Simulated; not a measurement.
AuCu3-type RaIn3

Level of theory: DFT, PBE, scalar-relativistic, no spin polarisation; plane waves to 600 eV with PAW datasets, 8×8×8 k-mesh, Gaussian smearing of 0.05 eV; PAW files: the program's generated set soft_2.

```
Ra In
1.0
     5.16304    0.00000    0.00000
     0.00000    5.16304    0.00000
     0.00000    0.00000    5.16304
Ra In
1 3
Direct
  0.00000 0.00000 0.00000
  0.00000 0.50000 0.50000
  0.50000 0.50000 0.00000
  0.50000 0.00000 0.50000
```

This is a trial structure made by placing the elements on a prototype's sites, so it needn't be the stable form.

The cell has space group Pm-3m (read at 0.01 Å). In it the stress is 0.01, 0.01, 0.01, 0.00, 0.00, 0.00 GPa and the largest force component 0.000 eV/Å. Each change below starts from this cell, without further relaxation. Stress is in GPa, positive in compression, in the order xx, yy, zz, yz, xz, xy; energies are counted from the cell above and are free energies with the smearing's entropy, which match forces and stress in a metal.

Problem. What happens when atom 2 (In) is moved by 0.05 Å along y?

Solution. The energy changes by 2.1 meV per cell, and the force on it along the shift is -0.085 eV/Å (−F/u = 1.70 eV/Å²). Stress: 0.00, 0.02, 0.02, 0.00, 0.00, 0.00.
```tsv
atom	Fx (eV/Å)	Fy	Fz
Ra1	0.000	0.093	0.000
In2	0.000	-0.085	0.000
In3	0.000	-0.007	0.000
In4	0.000	-0.001	0.000
```
In a harmonic crystal the energy would rise by −½F·u = ½ × 1.70 × 0.05² eV = 2.1 meV, which matches.

Problem. One atom was moved along a Cartesian axis, and these forces appeared. Which atom, and about how far?
```
atom  Fx (eV/Å)     Fy      Fz
 Ra1      0.000  0.000   0.149
 In2      0.000  0.000  -0.011
 In3      0.000  0.000  -0.001
 In4      0.000  0.000  -0.137
```

Solution. Atom 4 (In) is moved by 0.08 Å along z; the energy changes by 5.4 meV per cell.

Problem. What stress follows from an engineering strain of -2 % in xz, atoms carried along?

Solution. 0.01, 0.01, 0.01, 0.00, 0.33, 0.00 GPa; the energy changes by 2.9 meV per cell.
The change of the stress over the strain gives a clamped-atom stiffness of about 16.7 GPa for this component.
In a harmonic crystal the energy would rise by V(½Cε² − σ₀ε), with σ₀ the stress of the unstrained cell, = 2.9 meV, which matches.

No spin–orbit coupling, a notable omission for heavy elements.

Cost: 4 timed runs behind this (PBE single point; inputs of 4 atoms) took 74 s to 2.3 min of wall time each, on 2 threads (processor not recorded). The program was a development build.
